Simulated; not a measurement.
An input:

Input:
```yaml
crystal:
  lattice:
    - [4.0556179669, 0.0, 0.0]
    - [0.0, 4.0556179669, 0.0]
    - [0.0, 0.0, 5.7221939554]
  atoms:
    - { symbol: Mg, position: [0.5, 0.0, 0.7370419387] }
    - { symbol: Mg, position: [0.0, 0.5, 0.2629580613] }
    - { symbol: Se, position: [0.5, 0.5, 0.0] }
    - { symbol: S, position: [0.0, 0.0, 0.5] }
kpoints:
  mp_grid: { grid: [7, 7, 5] }
  band_path:
    path:
      - [[0.0, 0.0, 0.0], [0.0, 0.5, 0.0], [0.5, 0.5, 0.0], [0.0, 0.0, 0.0], [0.0, 0.0, 0.5], [0.0, 0.5, 0.5], [0.5, 0.5, 0.5], [0.0, 0.0, 0.5]]  # Γ-X-M-Γ-Z-R-A-Z
      - [[0.0, 0.5, 0.0], [0.0, 0.5, 0.5]]  # X-R
      - [[0.5, 0.5, 0.0], [0.5, 0.5, 0.5]]  # M-A
      - [VBM, CBM]
    npoints: 12
basis: { xc_grid: 2 }
hamiltonian:
  xc: lda
  pseudopotentials: { kind: paw }
scf:
  n_extra_bands: 8
  convergence: { dr2_threshold: 0.0000000001 }
  occupations: { method: fixed }
checkpoint: { write: static.run }
output:
  forces: true
  stress: true
  eigenvalues: true
  cutoff_correction: 700 eV
  dos:
    e_range: [-15.0, 12.0]
    de: 0.05
    nscf_kmesh: { grid: [10, 10, 8] }
    projected: { site_lists: { cell: [Mg, S, Se] } }
```

### Question
How many symmetry operations and irreducible k-points will the run report?

### Answer
8 operations, 30 of 245 k-points.

### Question
With a cutoff of 420 eV, how many plane waves at Γ?

### Answer
1875.

It took very roughly 40 core-seconds on shared server cores.

Space group P-4m2. The first step of the workflow began from a Materials Project structure, measured or hypothetical; the Crystallography Open Database copy checked does not list it. Whether it is the stable phase at ambient conditions was not checked. The cell was relaxed with LDA under the symmetry of its start; phonons on a q-mesh show no instability.

Potentials: the later of the program's two PAW sets.

The program is a plane-wave DFT code.
